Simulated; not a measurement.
## Two-dimensional Ge$_{2}$H, first-principles data

Ge₂H:
```
CELL_PARAMETERS angstrom
      4.06645     0.00000     0.00000
     -2.03323     3.52165     0.00000
      0.00000     0.00000    41.00000
ATOMIC_POSITIONS crystal
  Ge 0.66667 0.33333 0.45067
  Ge 0.00000 0.00000 0.46987
  Ge 0.00000 0.00000 0.53013
  Ge 0.33333 0.66667 0.54933
  H  0.66667 0.33333 0.41268
  H  0.33333 0.66667 0.58732
```
Free-standing layer in the xy plane with vacuum along z and no interaction between images.

Method: PBE (plane waves, PAW). Lattice and atoms are relaxed at this level; other levels are named.

### Structure

```yaml
In-plane lattice: a = 4.066 Å
distance_between_the_outermost_nuclei: 7.16 Å
```

### Electronic structure

```yaml
band_gap: 0.59 eV (direct)
valence_band_maximum: at Γ
conduction_band_minimum: at Γ
Ionisation potential (Kohn–Sham): 4.64 eV
Electron affinity (Kohn–Sham): 4.05 eV
Electron effective mass, in the valley at Γ: 0.068 mₑ
Hole effective mass, in the valley at Γ: "band 1: 0.62 mₑ; band 2: 0.041 mₑ"
Electron effective mass with spin–orbit coupling, in the valley at Γ: 0.067 mₑ
Hole effective mass with spin–orbit coupling, in the valley at Γ: 0.067 mₑ
Gap with spin–orbit coupling: 0.50 eV
```

Space group P-3m1 (diamond (111) sheet of 2 bilayers). The layer was typed in or built on a layer type; whether it exists free-standing was not checked. The PBE relaxation kept the symmetry of its start; its stability against distortions is not shown here. Scalar-relativistic: spin–orbit coupling is off unless named, which matters more the heavier the elements.

Potentials: the later of the program's two PAW sets.
